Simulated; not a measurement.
TiBe2 (cubic Laves, MgCu2 type)

```xyz
6
Lattice="0.0000 3.1855 3.1855 3.1855 0.0000 3.1855 3.1855 3.1855 0.0000" Properties=species:S:1:pos:R:3 pbc="T T T"
Ti     4.7782     4.7782     4.7782
Ti     3.1855     3.1855     3.1855
Be     2.3891     0.7964     2.3891
Be     0.7964     0.7964     0.7964
Be     0.7964     2.3891     2.3891
Be     2.3891     2.3891     0.7964
```

The slice is a {100} plane (indices of the conventional cell) through the point (0.750, 0.750, 0.750) (fractional), spanned by u = [100] and v = [0 1 -1] in vectors of this cell: u (4.50 Å) and v (4.50 Å, at 90° to u). It covers one period; positions are fractions (u, v).

Method: PBEsol (plane waves to 420 eV, PAW, scalar-relativistic). k mesh 13×13×13. Near the nuclei the fields are pseudised (PAW); where an atom keeps semicore shells as valence, they peak there. This structure of TiBe2 comes from the Materials Project and wasn't matched to a measured cell, so whether it has been observed is unchecked. TiBe2 is run without spin polarisation. TiBe2 was relaxed with its symmetry unable to fall.

Three fields on this plane, each scaled to ten steps between its own extremes (0 low, 9 high; the total valence density on a logarithmic scale, the potential cut 8 eV below its top; x marks points blanked near nuclei; v = 0 in the bottom row):

Map A
```
|xxxx1037888887301xxx|
|xxxx0047888887400xxx|
|xxx002688878886200xx|
|110025898xxx89852001|
|000258998xxx89985200|
|334689998xxx89998643|
|67789999877789999877|
|88888888877788888888|
|8888xxx7777777xxx888|
|8887xxx7777777xxx788|
|8888xxx7777777xxx888|
|88888888877788888888|
|67789999877789999877|
|334689998xxx89998643|
|000258998xxx89985200|
|110025898xxx89852001|
|xxx002688878886200xx|
|xxxx0047888887400xxx|
|xxxx1037888887301xxx|
|xxxx1036888886301xxx|
```

Map B
```
|xxxx8100000000018xxx|
|xxxx5000011100005xxx|
|xxx720001111100027xx|
|985200011xxx11000258|
|210000111xxx11100001|
|000001112xxx21110000|
|00001112211122111000|
|00011122111112211100|
|0011xxx1111111xxx110|
|0011xxx1111111xxx110|
|0011xxx1111111xxx110|
|00011122111112211100|
|00001112211122111000|
|000001112xxx21110000|
|210000111xxx11100001|
|985200011xxx11000258|
|xxx720001111100027xx|
|xxxx5000011100005xxx|
|xxxx8100000000018xxx|
|xxxx9200000000029xxx|
```

Map C
```
|xxxx0379999999730xxx|
|xxxx0589877789850xxx|
|xxx037887545788730xx|
|000368985xxx58986300|
|235789975xxx57998753|
|778899875xxx57899887|
|99988777544466778899|
|99875555666666555789|
|9975xxx5678764xxx579|
|9974xxx4688864xxx479|
|9975xxx5678764xxx579|
|99875555666666555789|
|99988777544466778899|
|778899875xxx57899887|
|235789975xxx57998753|
|000368985xxx58986300|
|xxx037887545788730xx|
|xxxx0589877789850xxx|
|xxxx0379999999730xxx|
|xxxx0379999999730xxx|
```

Task: Assign the maps to these fields: electron localisation function (ELF); valence electron density; electrostatic potential energy of an electron, from the cell's mean.

Result: A is the electron localisation function (ELF); B is the valence electron density; C is the electrostatic potential energy of an electron, from the cell's mean.
